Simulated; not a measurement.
## Y₂N: settings compared

Run with:

```bash
dft run input.yaml --threads 1 --pin off --max-ram 2560MiB --backend cpu --events-out ev --progress --plain --runs-dir out
```

The input file (plane waves):

```yaml
crystal:
  lattice:
    - [0.0, 4.864461, 4.864461]
    - [4.864461, 0.0, 4.864461]
    - [4.864461, 4.864461, 0.0]
  atoms:
    - { symbol: "N", position: [0.0, 0.0, 0.0] }
    - { symbol: "N", position: [0.25, 0.25, 0.25] }
    - { symbol: "Y", position: [0.125, 0.125, 0.125] }
    - { symbol: "Y", position: [0.625, 0.125, 0.125] }
    - { symbol: "Y", position: [0.125, 0.125, 0.625] }
    - { symbol: "Y", position: [0.125, 0.625, 0.125] }
  symmetry: { tolerance: 0.0003 }
kpoints:
  mp_grid: { grid: [3, 3, 3], shift: [0, 0, 0] }
magnetization:
  spin_polarized: false
scf:
  occupations: { method: fermi_dirac }
hamiltonian:
  pseudopotentials: { kind: paw }
  xc: pbe
basis:
  ecutwfc: 420
output:
  forces: true
  stress: true
  eigenvalues: true
  write_density: true
  write_potential: true
  elf: true
  volumetric_format: npy
```

Origin of the cell: a known structure type with other elements, at an estimated volume, so it need not be a known compound.

The smearing width isn't typed, so it takes its default of 0.1 eV.

Output of this run (shortened):

```
Pseudopotentials: kind: paw
Pseudopotential: N, paw, valence charge 5, recommended cutoff 420 eV (normal), N.paw
Pseudopotential: Y, paw, valence charge 11, recommended cutoff 420 eV (normal), Y.paw
Functional definition: PBE
  exchange = pbe_x(kappa = kappa, mu = beta*pi^2/3)
  correlation = pbe_c(beta = beta)
Crystal: 6 atoms, lattice volume = 230.215 Å³
Basis set: ecut = 420 eV, 4573 PW (Γ), exchange–correlation on 96×96×96 points (8 copies of the dense FFT grid, shifted against one another)
Bands: 33, of which v1, the nominal top of the filled ones, is band 27 counted from 1 (26 counted from 0)
Symmetry: 48 space group operations
Space group: Fd-3m (ITA 227), of the structure as read, at distance tolerance 1.8e-3 Å
k-points: 4 of 27
[… 4 lines left out …]
Initial density: superposition of atomic densities (neutral atoms: chi_scale 0, normalization atom), corrected by the library's trained network
Functional: x = pbe(κ = 0.804, μ = 0.219515), c = pbe(β = 0.066725)
SCF iter   1: F=—  HF=-16162.606558 eV  Δρ=3.96e-3  dr2=7.99e-2
SCF iter   2: F=—  HF=-16162.603563 eV  Δρ=1.88e-3  dr2=1.57e-2
SCF iter   3: F=—  HF=-16162.603429 eV  Δρ=1.80e-3  dr2=9.51e-3
SCF iter   4: F=—  HF=-16162.601909 eV  Δρ=4.90e-4  dr2=6.05e-4
SCF iter   5: F=—  HF=-16162.601904 eV  Δρ=6.28e-5  dr2=1.43e-5
SCF iter   6: F=—  HF=-16162.601817 eV  Δρ=1.84e-5  dr2=1.14e-6
SCF iter   7: F=-16162.601819 eV  HF=-16162.601819 eV  Δρ=4.30e-6  dr2=3.30e-8
SCF 1 converged in 7 iterations: F = -16162.601819 eV  dr2 = 3.30e-8
SCF converged after 7 iterations
Free energy (F): -16162.601819 eV
Harris-Foulkes:  -16162.601819 eV  (|F-HF|=5.25e-8)
Internal energy: -16162.323496 eV  (E = F + TS)
E sigma→0 (E₀):  -16162.462657 eV
Entropy (-TS):   -0.278323 eV (-46.387 meV/atom)
Fermi energy:    4.920778 eV
--- Per-component energies (eV) ---
  E_band       = -748.637157
  E_kinetic    = 1497.005467
  E_local      = -5454.752657  (includes V_loc(G=0)·N_el)
  E_nonlocal   = 293.752824
  E_hartree    = 2059.662109
  E_xc         = -815.181524
  E_vxc        = -951.112736  (∫ρ·V_xc dr)
  E_paw        = -11557.256797  (= ΣΔE_a)
  E_vpaw       = -252.852737  (= ΣTr[D̂ρ^β])
  E_aug_tail   = 0.000209  (compensation charges beyond the density's cutoff)
  E_ewald      = -2185.553127
  E_smearing   = -0.278323  (= −TS)
  Σ components = -16162.601819   (vs F -16162.601819, Δ=0.00e0)
--- Forces (eV/Å), atoms counted from 1 ---
  atom   1  N      0.000000    -0.000000    -0.000000
  atom   2  N     -0.000000    -0.000000    -0.000000
  atom   3  Y      0.000000    -0.000000     0.000000
  atom   4  Y      0.000000     0.000000     0.000000
  atom   5  Y      0.000000     0.000000     0.000000
  atom   6  Y      0.000000     0.000000     0.000000
  max |Σ_I F_I| component: 4.63e-17 eV/Å
--- Stress (GPa, compression-positive) ---
        8.607154       0.000000       0.000000
       -0.000000       8.607154       0.000000
        0.000000       0.000000       8.607154
  P = ⅓ Tr σ = 8.6072 GPa (86.072 kbar)
```

The same input was run again with these changes:

1. `kpoints.mp_grid.shift` [0, 0, 0] → [0.5, 0.5, 0.5]
2. `scf.lower_state_search` default → light
3. `scf.mixing.preconditioner` default → ldos
4. `scf.convergence.dr2_threshold` default → -1.0e-06; `scf.max_iter` default → 75

```csv
run,end,SCF iterations,P (GPa),max force component (eV/Å),gap on mesh (eV),moment (μB),ΔE(σ→0) (meV/atom)
base,converged,7,8.61,0.000,none,–,0
1,converged,7,8.69,0.007,none,–,4.77
2,converged,7,8.61,0.000,none,–,0.00
3,converged,7,8.61,0.000,none,–,0.00
4,input refused,0,–,–,–,–,–
```

Energies are compared only where functional, datasets, charge and starting cell are the same.


Run 1: the k mesh keeps only part of the crystal's symmetry.

The base run took 1.5 s on 1 thread of Intel(R) Xeon(R) 6975P-C (Granite Rapids), on a shared host, peak memory 0.46 GiB, from the program's own first density.
